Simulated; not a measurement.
One crystal and one scan (energy against volume) at two levels, PBE (plane waves to 420 eV, PAW, scalar-relativistic) and PBEsol (plane waves to 420 eV, PAW, scalar-relativistic), each from its own relaxed cell and on its own mesh. The cell shown is that of PBE.

HfSi$_{2}$ (C49 type, space group Cmcm)

```
HfSi2
1.0
    1.84139    -7.29901     0.00000
    1.84139     7.29901     0.00000
    0.00000     0.00000     3.65821
Si Hf
4 2
Direct
  0.94568   0.05432   0.75000
  0.05432   0.94568   0.25000
  0.24976   0.75024   0.75000
  0.75024   0.24976   0.25000
  0.60551   0.39449   0.75000
  0.39449   0.60551   0.25000
```

This relaxed cell (volume V₀) is scaled evenly in all directions, its shape held. The atoms relax within the cell's symmetry.

E stands for the smeared free energy. HfSi2 is run without spin polarisation. HfSi2 was relaxed with its symmetry unable to fall. Relaxed HfSi2 has the space group of a phase filed in the COD or a table of measured cells, and wasn't matched to it further. Spin-orbit coupling is left out, though Hf is heavy. With the shape held, the modulus is that of even scaling; a crystal free to change shape is softer. Percentages come from the unrounded values. Both scans cover V/V₀ from 0.940 to 1.060.

Results of PBE:

```
Property                                                                     Value
---------------------------------------------------------------------------  -----
Lattice constant a (Å)                                                       3.683
Lattice constant b (Å)                                                       14.60
Lattice constant c (Å)                                                       3.658
Relaxed volume (Å³/atom)                                                     16.39
Pressure at the smallest volume (GPa)                                          9.3
Bulk modulus at fixed cell shape B₀ (third-order Birch-Murnaghan fit) (GPa)  131.5
Pressure for 5 % compression (fit) (GPa)                                       7.5
```

Question: Estimate the PBEsol values.

Answer: 
| quantity | PBEsol | PBE − PBEsol |
|---|---|---|
| Lattice constant a (Å) | 3.650 | +0.033 (+0.9 %) |
| Lattice constant b (Å) | 14.35 | +0.25 (+1.7 %) |
| Lattice constant c (Å) | 3.635 | +0.023 (+0.6 %) |
| Relaxed volume (Å³/atom) | 15.87 | +0.52 (+3.3 %) |
| Pressure at the smallest volume (GPa) | 10.0 | -0.7 (-7 %) |
| Bulk modulus at fixed cell shape B₀ (third-order Birch-Murnaghan fit) (GPa) | 141.6 | -10.1 (-7.1 %) |
| Pressure for 5 % compression (fit) (GPa) | 8.1 | -0.6 (-7 %) |

PBE gives the higher value for: lattice constant a; lattice constant b; lattice constant c; relaxed volume. PBE gives the lower value for: pressure at the smallest volume; bulk modulus at fixed cell shape B₀; pressure for 5 % compression.

(A scan under strain: stresses follow from slopes of the energy per volume, elastic moduli from its curvatures.)
